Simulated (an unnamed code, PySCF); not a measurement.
Name substances whose values fall in all of these windows: mean static polarisability 29 to 36 bohr³ (PBE/def2-TZVPD, PySCF); atomisation energy 530 to 830 kcal/mol (CCSD(T)/CBS(cc-pVQZ,cc-pV5Z) + [CCSDT(Q) - CCSD(T)]/cc-pVDZ + core + X2C, the unnamed code).

Others could match too; five computed here:

```csv
substance,mean static polarisability,atomisation energy,conditions
C2H4O (SMILES CC=O),32.1 bohr³,678.0 kcal/mol,"gas phase, geometry r2SCAN-D4/def2-TZVP; electronic, to ground-state atoms. No spin-orbit coupling"
C2H4F2 (SMILES CC(F)F),31.3 bohr³,739.9 kcal/mol,"gas phase, geometry PBE0-D3(BJ)/def2-SVP; electronic, to ground-state atoms. No spin-orbit coupling"
C2H6 (SMILES CC),29.7 bohr³,712.9 kcal/mol,"gas phase, geometry r2SCAN-D4/def2-TZVP; electronic, to ground-state atoms. No spin-orbit coupling"
C2H5F (SMILES CCF),30.8 bohr³,721.6 kcal/mol,"gas phase, geometry PBE-D3(BJ)/def2-TZVP; electronic, to ground-state atoms. No spin-orbit coupling"
C2H2F2 (SMILES C=C(F)F),29.6 bohr³,586.7 kcal/mol,"gas phase, geometry PBE0-D3(BJ)/def2-SVP; electronic, to ground-state atoms. No spin-orbit coupling"
```

Stability and synthesis are not judged here.
